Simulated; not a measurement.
Al₄C₃:
```cif
data_C9Al12
_chemical_formula_sum 'Al12 C9'
_space_group_name_H-M_alt 'R-3m :H'
_space_group_IT_number 166
_space_group_name_Hall '-R 3 2"'
_cell_length_a 3.35475
_cell_length_b 3.35475
_cell_length_c 25.12240
_cell_angle_alpha 90.000
_cell_angle_beta 90.000
_cell_angle_gamma 120.000
loop_
_atom_site_label
_atom_site_type_symbol
_atom_site_symmetry_multiplicity
_atom_site_Wyckoff_symbol
_atom_site_fract_x
_atom_site_fract_y
_atom_site_fract_z
_atom_site_occupancy
Al1 Al 6 c 0.00000 0.00000 0.12989 1
Al2 Al 6 c 0.00000 0.00000 0.29348 1
C1 C 6 c 0.00000 0.00000 0.21675 1
C2 C 3 a 0.00000 0.00000 0.00000 1
```
(The calculation used a cell of 7 atoms; values per cell refer to that cell.)

Relaxed with PBE.

Problem. Which orbitals make up the states near the band edges in DFT-PBE with PAW potentials?

Solution. Top 1 eV of the valence band: C 2p 84 %, Al 3p 12 %. Bottom 1 eV of the conduction band: Al 3p 47 %, C 2s 20 %, C 2p 12 %, Al 3s 7 %, outside the projected shells 14 %. Projections are on Löwdin-orthogonalised atomic valence shells; empty p or d shells of many metals are not among them.

Problem. Tabulate the density of states.

Solution. States/eV per cell of 7 atoms, in 0.25 eV bins, energy from the valence-band maximum.

```
E (eV)  total  C 2p  Al 3p  Al 3s
------  -----  ----  -----  -----
-7.85    0.00  0.00   0.00   0.00
-7.60    0.00  0.00   0.00   0.00
-7.35    0.38  0.19   0.10   0.08
-7.10    0.84  0.41   0.22   0.17
-6.85    1.11  0.55   0.30   0.21
-6.60    1.49  0.73   0.40   0.27
-6.35    0.99  0.48   0.26   0.17
-6.10    1.51  0.76   0.38   0.26
-5.85    2.67  1.38   0.66   0.47
-5.60    2.37  1.25   0.56   0.41
-5.35    2.02  1.06   0.49   0.32
-5.10    2.77  1.55   0.48   0.52
-4.85    2.88  1.60   0.58   0.45
-4.60    2.04  1.13   0.47   0.25
-4.35    2.53  1.41   0.67   0.25
-4.10    2.34  1.33   0.64   0.21
-3.85    2.15  1.24   0.57   0.18
-3.60    2.37  1.40   0.65   0.17
-3.35    2.37  1.44   0.62   0.16
-3.10    2.50  1.57   0.63   0.16
-2.85    3.32  2.16   0.81   0.20
-2.60    3.00  2.01   0.67   0.20
-2.35    3.00  2.06   0.66   0.17
-2.10    3.93  2.72   0.88   0.20
-1.85    4.30  3.09   0.88   0.20
-1.60    4.18  3.13   0.75   0.18
-1.35    3.86  2.99   0.61   0.14
-1.10    3.61  2.87   0.52   0.12
-0.85    3.34  2.71   0.48   0.06
-0.60    2.00  1.69   0.23   0.02
-0.35    1.32  1.16   0.11   0.01
-0.10    0.79  0.72   0.04   0.00
0.15     0.00  0.00   0.00   0.00
0.40     0.00  0.00   0.00   0.00
0.65     0.00  0.00   0.00   0.00
0.90     0.00  0.00   0.00   0.00
1.15     0.00  0.00   0.00   0.00
1.40     0.11  0.01   0.05   0.01
1.65     0.49  0.04   0.23   0.03
1.90     0.61  0.07   0.29   0.04
2.15     0.72  0.10   0.33   0.06
2.40     1.61  0.23   0.84   0.19
2.65     1.17  0.15   0.57   0.15
2.90     1.39  0.15   0.60   0.31
3.15     1.81  0.21   0.79   0.36
3.40     2.71  0.35   1.18   0.47
3.65     3.49  0.46   1.46   0.63
3.90     1.92  0.28   0.73   0.47
4.15     1.75  0.25   0.68   0.42
4.40     2.25  0.34   0.88   0.47
4.65     2.32  0.36   0.96   0.46
4.90     3.48  0.59   1.51   0.61
5.15     3.59  0.65   1.49   0.62
5.40     2.40  0.44   0.95   0.46
5.65     2.88  0.48   1.24   0.51
5.90     2.62  0.41   1.18   0.45
6.15     2.04  0.34   0.90   0.37
```

The workflow started from a Materials Project entry (that database holds measured and hypothetical structures alike); the Crystallography Open Database files this formula in space group No. 166, but the cells were not matched. Whether it is the stable phase at ambient conditions was not checked. The PBE relaxation kept the symmetry of its start; its stability against distortions is not shown here.

Potentials: the later of the program's two PAW sets.
